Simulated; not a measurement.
HfN:
```xyz
6
Lattice="4.3823 0.0000 0.0000 0.0000 4.3823 0.0000 0.0000 0.0000 4.3823" Properties=species:S:1:pos:R:3 pbc="T T T"
Hf     0.0000     2.1912     2.1912
Hf     2.1912     0.0000     2.1912
Hf     2.1912     2.1912     0.0000
N      2.1912     0.0000     0.0000
N      0.0000     2.1912     0.0000
N      0.0000     0.0000     2.1912
```

Relaxed with PBEsol. Special points in fractions of this cell's reciprocal vectors: Γ (0.000, 0.000, 0.000); X (0.000, 0.500, 0.000); M (0.500, 0.500, 0.000); R (0.500, 0.500, 0.500).

Task: List the band energies nearest the Fermi level at these points for plane-wave PAW PBEsol.

Result: In eV from the Fermi level; about four levels below and three above (degenerate sets whole), none deeper than 8.9 eV; points with the same levels are listed once.

```csv
k,below,above
Γ,-1.12 -1.12 -1.12 -0.78 -0.78 -0.78,0.08 0.08 0.08
X,-1.14 -0.87 -0.87 -0.68,1.54 1.54 1.68
M,-2.16 -2.16 -1.37 -0.14,0.51 0.51 0.56
R,-0.13 -0.13 -0.06 -0.06 -0.06,0.70 5.75 5.75 5.75
```

Space group Pm-3m. The start of the workflow was typed in or built on a structure type; neither database checked (COD, Materials Project) lists it. It is not the phase usual at ambient conditions (space group No. 225). The cell was relaxed with PBEsol under the symmetry of its start; whether a distortion lowers the energy is not shown. The run is not spin-polarised. With an odd number of electrons in the cell and no spin polarisation, the count alone makes it a metal. Scalar-relativistic: spin–orbit coupling is off unless named, which matters more the heavier the elements.

Potentials: the earlier of the program's two PAW sets. The files were generated under PBE; for other functionals the program regenerates the frozen cores, and for LDA and PBEsol the local potential too.
